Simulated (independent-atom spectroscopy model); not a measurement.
**Electron backscattering and penetration of YbFe₂Ge₂**

Material: YbFe₂Ge₂, density 8.807 g/cm³ (from a DFT-relaxed cell). Monte Carlo simulation with 6000 electron tracks, free-atom Dirac elastic cross sections and the Joy-Luo stopping power; no straggling, secondaries or channelling.

Beam tilt 30° from the normal.

| beam (keV) | backscatter coefficient | mean exit energy / beam energy | depth holding 99 % of tracks (nm) | median deposition depth (nm) | radius holding 90 % of exits (nm) |
| --- | --- | --- | --- | --- | --- |
| 7 | 0.40 | 0.73 | 200 | 56 | 110 |
| 10 | 0.41 | 0.74 | 340 | 99 | 190 |
| 25 | 0.42 | 0.74 | 1500 | 440 | 880 |

Run: 1.1 s of CPU time on 1 thread of Intel(R) Xeon(R) Processor @ 2.60GHz (shared host), peak memory 0.87 GiB.
